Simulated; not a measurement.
MgO (rock salt)

```
CELL_PARAMETERS angstrom
      0.00000     2.12693     2.12693
      2.12693     0.00000     2.12693
      2.12693     2.12693     0.00000
ATOMIC_POSITIONS crystal
  Mg 0.50000 0.50000 0.50000
  O  0.00000 0.00000 0.00000
```

Grid over V/V₀ and (c/a)/(c/a)₀, subscript 0 meaning the relaxed cell; the conventional c axis lies along z; no internal relaxation.

Level of theory: PBE (plane waves to 420 eV, PAW, scalar-relativistic). k mesh 13×13×13 (Γ-centred), Fermi-Dirac smearing 0.05 eV. Stress and pressure are positive under compression. MgO was relaxed with its symmetry unable to fall. The relaxation of MgO began in P3_121 and ended in Fm-3m.

```
σzz (GPa)             V/V₀ = 0.920  V/V₀ = 0.947  V/V₀ = 0.973  V/V₀ = 1.000  V/V₀ = 1.027  V/V₀ = 1.053  V/V₀ = 1.080
--------------------  ------------  ------------  ------------  ------------  ------------  ------------  ------------
(c/a)/(c/a)₀ = 0.920          35.8          27.6          20.4          14.0           [?]           3.6          -0.7
(c/a)/(c/a)₀ = 0.947          27.3          20.0           [?]           8.2           3.3          -0.9          -4.7
(c/a)/(c/a)₀ = 0.973          20.3          14.0           [?]           3.6          -0.7          -4.4          -7.6
(c/a)/(c/a)₀ = 1.000          14.7           9.1           4.2           0.0          -3.7          -7.0          -9.8
(c/a)/(c/a)₀ = 1.027          10.2           5.3           1.0          -2.8          -6.0          -8.9         -11.4
(c/a)/(c/a)₀ = 1.053           6.7           2.3          -1.5          -4.9          -7.7         -10.2         -12.4
(c/a)/(c/a)₀ = 1.080           3.8          -0.1          -3.5          -6.4          -8.9         -11.2         -13.1
```

**Question.** Fill in the missing entries.

**Answer.** 
- (c/a)/(c/a)₀ = 0.920, V/V₀ = 1.027: 8.5
- (c/a)/(c/a)₀ = 0.947, V/V₀ = 0.973: 13.7
- (c/a)/(c/a)₀ = 0.973, V/V₀ = 0.973: 8.4

(A scan under strain: stresses follow from slopes of the energy per volume, elastic moduli from its curvatures.)
